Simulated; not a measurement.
The cell whose phonons are given is a generated cell of Te2Mo: the first start was made by placing the elements on the sites of a structure type, and the end was not matched to a known phase here, so it may be hypothetical. Known forms of Te2Mo include space group No. 194.

Phonons of a relaxed structure of Te2Mo by density-functional perturbation theory (low response-accuracy setting, no LO–TO term) at the zone centre. These are PBE (plane waves to 420 eV, PAW, scalar-relativistic) values and carry that method's errors. Γ-centred k-mesh 6×10×4, Fermi–Dirac smearing 0.05 eV. The values are rounded to 5 cm⁻¹; in metals and narrow-gap cells they move by 10 % and more with mesh and smearing.

```
CELL_PARAMETERS angstrom
      7.73711     0.00000     0.00000
      0.00000     3.69131     0.00000
      0.00000     0.00000     9.83044
ATOMIC_POSITIONS crystal
  Mo 0.25094 0.25000 0.08541
  Mo 0.75094 0.25000 0.41459
  Mo 0.74906 0.75000 0.91459
  Mo 0.24906 0.75000 0.58541
  Te 0.12552 0.25000 0.39497
  Te 0.62552 0.25000 0.10503
  Te 0.87448 0.75000 0.60503
  Te 0.37448 0.75000 0.89497
  Te 0.00805 0.25000 0.86557
  Te 0.50805 0.25000 0.63443
  Te 0.99195 0.75000 0.13443
  Te 0.49195 0.75000 0.36557
```

Space group Pnma (No. 62).

```
q                                                                                                      wavenumbers (cm⁻¹; i marks imaginary)
-  -----------------------------------------------------------------------------------------------------------------------------------------
Γ  0 (×3), 15, 60, 75 (×2), 85 (×3), 105, 110 (×3), 115 (×2), 125, 130, 145 (×3), 150 (×2), 155, 175 (×3), 180 (×3), 190, 195, 200, 205 (×3)
```

No instability shows at these points (nothing beyond 15i cm⁻¹, the threshold used here). Other wavevectors were not sampled, so this does not prove stability.

No spin polarisation in the result.
